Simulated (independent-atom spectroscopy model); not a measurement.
Model calculation of the angle-resolved photoelectron peak ratio of a uniform film on a substrate, with effective attenuation lengths from TPP-2M inelastic mean free paths (nominal band gaps) corrected for elastic scattering by the single-scattering albedo, Dirac-Hartree-Slater cross sections, magic-angle geometry in the dipole approximation. Angles are from the surface normal. Film Ta (16.51 g/cm³) on Si (2.33 g/cm³), photon energy 1486.7 eV, peaks Ta 4d5/2 (film) and Si 2s (substrate).

Attenuation lengths: 1.48 nm for the film peak in the film, 1.55 nm for the substrate peak in the film and 2.75 nm in the substrate.

Question: The model is R = R∞·[1 − exp(−d/(L_f cos θ))]/exp(−d/(L_s cos θ)), with L_f and L_s the lengths of the film and substrate peaks in the film, and R∞ = 5.719 the ratio of the two bulk signals. How thick is the film?

| emission angle (°) | film/substrate ratio |
| --- | --- |
| 0 | 27.3 |
| 10 | 28.2 |
| 20 | 31.2 |
| 30 | 37.5 |
| 40 | 50.3 |
| 45 | 62.0 |
| 50 | 80.7 |
| 55 | 114 |

Answer: d = 2.7 nm. At normal emission 1 − exp(−d/L_f) = 0.839 and exp(−d/L_s) = 0.175, which gives R ≈ 27.3.
